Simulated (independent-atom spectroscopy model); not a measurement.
X-ray reflectivity of W / SiO₂

Calculated: specular X-ray reflectivity by Parratt recursion with Névot-Croce roughness and Henke factors; no beam divergence or background; θ is the grazing angle of incidence, not 2θ. Photon energy 8047.8 eV; layers from the top.

| layer | density (g/cm³) | thickness (nm) | roughness of its top (nm) |
| --- | --- | --- | --- |
| W | 17.05 | 36.2 | 0.16 |
| SiO₂ | 2.2 | substrate | 0.77 |

(θ (°), log₁₀ R): (0.080, -0.01), (0.110, -0.02), (0.140, -0.02), (0.170, -0.03), (0.200, -0.03), (0.230, -0.04), (0.260, -0.04), (0.290, -0.05), (0.320, -0.06), (0.350, -0.07), (0.380, -0.08), (0.410, -0.09), (0.440, -0.11), (0.470, -0.15), (0.500, -0.23), (0.530, -0.45), (0.560, -0.72), (0.590, -0.87), (0.620, -1.10), (0.650, -1.23), (0.680, -1.22), (0.710, -1.66), (0.740, -1.45), (0.770, -1.54), (0.800, -2.00), (0.830, -1.73), (0.860, -1.75), (0.890, -2.21), (0.920, -2.05), (0.950, -1.92), (0.980, -2.26), (1.010, -2.44), (1.040, -2.14), (1.070, -2.25), (1.100, -2.66), (1.130, -2.48), (1.160, -2.34), (1.190, -2.60), (1.220, -2.84), (1.250, -2.58)

The reflectivity stays below one half from 0.53° on. Away from its ends the grid shows 6 minima deeper than 0.02 in log₁₀ R, and log₁₀ R is -2.6 at 1.25°.
